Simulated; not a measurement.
# Kick test of a cell of HfPbO3

It was relaxed at this level from a Materials Project cell.

All numbers below come from DFT PBE, scalar-relativistic, plane waves, PAW. Plane waves to 420 eV, a k mesh through Γ of 8×8×8 on the computed 5-atom cell and Gaussian smearing (0.02 eV); no spin polarisation.

The cell below (5 atoms, space group Pm-3m (No. 221)) is relaxed within its symmetry.

```
Hf Pb O
1.0
     4.16559    0.00000    0.00000
     0.00000    4.16559    0.00000
     0.00000    0.00000    4.16559
Hf Pb O
1 1 3
Cartesian
  2.0828 2.0828 2.0828
  0.0000 0.0000 0.0000
  0.0000 2.0828 2.0828
  2.0828 0.0000 2.0828
  2.0828 2.0828 0.0000
```

For the test a repeat of it with 10 atoms (edges 4.17, 4.17, 8.33 Å) was strained at random (σ = 1.5 % a component), the atoms were moved at random (σ = 0.10 Å), and all was relaxed again on a coarse 4×4×2 mesh (in the run’s order of axes) with 0.10 eV smearing, with no symmetry imposed.

Spin–orbit coupling, which can matter for Hf and Pb, is left out.

Task: Is the structure stable against such a distortion?

Result: It doesn't return. The energy falls by 38 meV/atom on that mesh, the volume changes by 2.2 %, and the end has space group R3m (No. 160) at a loose tolerance. Relaxed again on a 6×6×6 mesh with 0.02 eV smearing, the new structure lies 36 meV/atom below the first (mesh in the axes of the run's cell; the cell below is made exact in the group named). Space group R3m (No. 160), trigonal, a = 5.900 Å, c = 7.355 Å. Around Hf lie 3 O at 2.04 Å, 3 O at 2.18 Å, 1 Pb at 3.30 Å and 3 Pb at 3.51 Å; Pb is surrounded by 3 O at 2.47 Å, 6 O at 3.01 Å, 1 Hf at 3.30 Å and 3 Hf at 3.51 Å; O is surrounded by 1 Hf at 2.04 Å, 1 Hf at 2.18 Å and 1 Pb at 2.47 Å.

```
CELL_PARAMETERS angstrom
2.94983 1.70309 2.45161
-2.94983 1.70309 2.45161
0.00000 -3.40617 2.45161
ATOMIC_POSITIONS crystal
Hf 0.50749 0.50749 0.50749
Pb 0.05911 0.05911 0.05911
O 0.99209 0.47053 0.47053
O 0.47053 0.47053 0.99209
O 0.47053 0.99209 0.47053
```

Wall times, where recorded: PBE single point (10 atoms), 7.7 s; PBE cell relaxation (3 runs, 5 to 10 atoms), 25 s to 5 min each. They ran on one thread of Arm Neoverse V2. Launch command: `dft run input.yaml --threads 1 --pin off --max-ram 2560MiB --backend cpu --events-out ev --progress --plain --runs-dir out`. Each time covers all that its run computed. The hosts were shared, so the times are rough. The program was a development build.
